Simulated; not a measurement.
Formation energies at 0 K from the unnamed program at the PBEsol level (PAW), against the elements in the same set-up, with no fitted corrections:

| phase | ΔH_f (eV/atom) |
|---|---|
| CoSi, P2_13 (Co on 4a, Si on 4a) | -0.728 |
| CoSi2, fluorite or antifluorite type | -0.578 |

Problem. Is Co2Si, Pnma (Co on 4c, Co on 4c, Si on 4c) stable against these phases and the elements? Estimate its formation energy too.

Solution. Its ΔH_f is -0.536 eV/atom. The lowest competing mixture is 0.67 CoSi + 0.33 Co (fractions of atoms) at -0.485 eV/atom, so it lies about 50 meV/atom below it and is stable within this set. The full set behind this holds at least three quarters of the ordered compounds of these elements in the selection from the Crystallography Open Database that was checked; others could change the result.

Spin orders computed, not proven ground states: Co2Si, Pnma (Co on 4c, Co on 4c, Si on 4c) ferromagnetic; elemental Co (hcp) ferromagnetic. All cells were relaxed under the symmetry of their starts (and spin orders); stability against distortions was not tested throughout. Named crystals with no word on spin ran without spin polarisation.

Potentials: the earlier of the program's two PAW sets. The files were generated under PBE; for other functionals the program regenerates the frozen cores, and for LDA and PBEsol the local potential too.

Formation energies count from the lowest solids of the elements computed at the same level, not from gases.
